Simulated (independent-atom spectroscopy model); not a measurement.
**X-ray reflectivity of La / MgO**

Calculated: specular X-ray reflectivity by Parratt recursion with Névot-Croce roughness and Henke factors; no beam divergence or background; θ is the grazing angle of incidence, not 2θ. Photon energy 10000 eV; layers from the top.

```
layer  density (g/cm³)  thickness (nm)  roughness of its top (nm)
   La              5.6            37.5                       0.47
  MgO             3.58       substrate                        0.3
```

| θ (°) | log₁₀ R |
| --- | --- |
| 0.07 | -0.03 |
| 0.09 | -0.04 |
| 0.11 | -0.05 |
| 0.13 | -0.06 |
| 0.15 | -0.08 |
| 0.17 | -0.10 |
| 0.19 | -0.12 |
| 0.21 | -0.16 |
| 0.23 | -0.23 |
| 0.25 | -0.40 |
| 0.27 | -0.76 |
| 0.29 | -0.93 |
| 0.31 | -1.26 |
| 0.33 | -1.38 |
| 0.35 | -1.43 |
| 0.37 | -1.71 |
| 0.39 | -1.88 |
| 0.41 | -1.82 |
| 0.43 | -1.93 |
| 0.45 | -2.22 |
| 0.47 | -2.29 |
| 0.49 | -2.20 |
| 0.51 | -2.29 |
| 0.53 | -2.57 |
| 0.55 | -2.66 |
| 0.57 | -2.53 |
| 0.59 | -2.57 |
| 0.61 | -2.82 |
| 0.63 | -3.01 |
| 0.65 | -2.86 |
| 0.67 | -2.82 |
| 0.69 | -3.00 |
| 0.71 | -3.28 |
| 0.73 | -3.21 |
| 0.75 | -3.07 |
| 0.77 | -3.15 |
| 0.79 | -3.43 |
| 0.81 | -3.56 |
| 0.83 | -3.37 |
| 0.85 | -3.32 |

The reflectivity stays below one half from 0.25° on. Away from its ends the grid shows 6 minima deeper than 0.02 in log₁₀ R, and log₁₀ R is -3.3 at 0.85°.
